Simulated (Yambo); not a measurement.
A free-standing GaS monolayer (symmetry P-3m1, slab cell 18.1 Å high), G0W0@PBEsol in Yambo with this input:

```
rim_cut
gw0
dyson
el_el_corr
HF_and_locXC
ppa
em1d
rim_w
RandQpts= 1000000
RandGvec= 2 Ry
CUTGeo= "slab z"
EXXRLvcs= 80 Ry
VXCRLvcs= 320 Ry
Chimod= "HARTREE"
% BndsRnXp
 1 | 208 |
%
NGsBlkXp= 6 Ry
% LongDrXp
 1.0 | 1.0 | 0.0 |
%
RandGvecW= 1000 mRy
PPAPntXp= 27.2114 eV
% GbndRnge
 1 | 208 |
%
GTermKind= "BG"
DysSolver= "n"
ExtendOut
```

On a 6×6×1 mesh, with wavefunctions cut at 80 Ry, the gap ((0, 0.167) → Γ) is 4.140 eV and the valence edge shifts by -0.910 eV.

Q: What happens with this change: 88 bands in G?

A: The gap rises by 0.034 eV, to 4.174 eV; the shift of the valence edge becomes -0.783 eV. Neither run is shown to be the converged limit.

The standard potential for Ga keeps a d shell in the valence without the s and p states of that shell. In tests on such compounds this moved G0W0 gaps by up to about 0.9 eV, so absolute quasiparticle energies here are unreliable; differences between settings are what counts.

Spin-orbit coupling is included.

Geometry relaxed with PBEsol; primitive cell a = b = 3.5798 Å, c = 18.1000 Å, α = β = 90.00°, γ = 120.00°.

This is a model layer cut from the bulk structure; whether it is stable on its own was not checked.

A shift is the quasiparticle energy of the state minus its PBEsol energy.
